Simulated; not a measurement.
Simulated powder pattern, Cu Kα1, λ = 1.54056 Å (kinematic, ideal powder, no thermal factors, no anomalous dispersion; the 30 strongest lines at most, above 1 %, up to 2θ = 90°):

```csv
2θ (°),I/Imax (%)
29.98,32
34.76,100
49.98,69
59.39,15
62.31,23
73.37,10
81.24,5.3
83.82,29
```

The pattern belongs to a structure relaxed with plane-wave PAW PBE.

Question: Which compound is it?
(A) GeW, rock salt
(B) YN, rock salt
(C) GaP, rock salt
(D) MgO, rock salt

Answer: C, GaP, rock salt

Question: Give the lattice parameters.

Answer: a = 5.157 Å.

Space group Fm-3m (rock salt). The start of the workflow was typed in or built on a structure type; neither database checked (COD, Materials Project) lists it. It is not the phase usual at ambient conditions (space group No. 216). The PBE relaxation kept the symmetry of its start; whether a distortion lowers the energy is not shown. Scalar-relativistic: spin–orbit coupling is off unless named, which matters more the heavier the elements.

Potentials: the later of the program's two PAW sets.
